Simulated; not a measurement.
GdN (rock salt, space group No. 225) under volume change, PBE (plane waves, PAW), scaled uniformly.

```json
[
 {"V (Å³/atom)": "14.081", "E − E(relaxed) (meV/atom)": "67.5", "P (GPa)": "16.81"},
 {"V (Å³/atom)": "14.546", "E − E(relaxed) (meV/atom)": "(withheld)", "P (GPa)": "(withheld)"},
 {"V (Å³/atom)": "15.010", "E − E(relaxed) (meV/atom)": "6.7", "P (GPa)": "4.78"},
 {"V (Å³/atom)": "15.474", "E − E(relaxed) (meV/atom)": "0.0", "P (GPa)": "0.00"},
 {"V (Å³/atom)": "15.938", "E − E(relaxed) (meV/atom)": "(withheld)", "P (GPa)": "(withheld)"},
 {"V (Å³/atom)": "16.402", "E − E(relaxed) (meV/atom)": "23.1", "P (GPa)": "-7.58"},
 {"V (Å³/atom)": "16.867", "E − E(relaxed) (meV/atom)": "49.5", "P (GPa)": "-10.58"}
]
```

Question: Fill in the missing entries.

Answer: 
- 14.546, E − E(relaxed) (meV/atom): 28.4
- 14.546, P (GPa): 10.34
- 15.938, E − E(relaxed) (meV/atom): 6.1
- 15.938, P (GPa): -4.09

Question: What does a third-order Birch–Murnaghan fit give for V₀, B₀ and B′?

Answer: V₀ = 15.47 Å³/atom, B₀ = 147 GPa, B′ = 4.1.

Space group Fm-3m (rock salt). The cell was relaxed with PBE under the symmetry of its start. The final state is ferromagnetic, chosen from 3 collinear starts compared on coarse meshes (ties went to the first, and starts can fall back to one state), not a proven ground state. The 4f shell is in the valence, and the state reached may lie above the lowest one. No Hubbard U is applied. Spin–orbit coupling is left out wherever it is not named.

Potentials: the later of the program's two PAW sets.
